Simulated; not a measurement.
LaB$_{6}$ in space group Pm-3m (No. 221; La on 1a, B on 6f) at seven volumes, plane-wave PAW PBEsol, shape and atoms relaxed at each. One row is withheld.

```
V (Å³/atom)  P (GPa)
-----------  -------
9.156          20.23
9.458          12.50
9.760           5.81
10.061          0.00
10.363             ?
10.665         -9.42
10.967        -13.22
```

Question: Fit the shown pressures and predict the withheld one.

Answer: P = (3/2)B₀(x^(7/2) − x^(5/2))[1 + (3/4)(B′ − 4)(x − 1)] with x = (V₀/V)^(2/3). Least squares on the six rows gives V₀ = 10.062 Å³/atom, B₀ = 180 GPa, B′ = 3.71. At V = 10.363, x = 0.9805 and P = -5.02 GPa. The run itself gave -5.04 GPa.

Symmetry was held in the PBEsol relaxation; of distortions, only those at the zone centre were tested. Spin–orbit coupling is left out wherever it is not named.

Potentials: the earlier of the program's two PAW sets. The files were generated under PBE; for other functionals the program regenerates the frozen cores, and for LDA and PBEsol the local potential too.
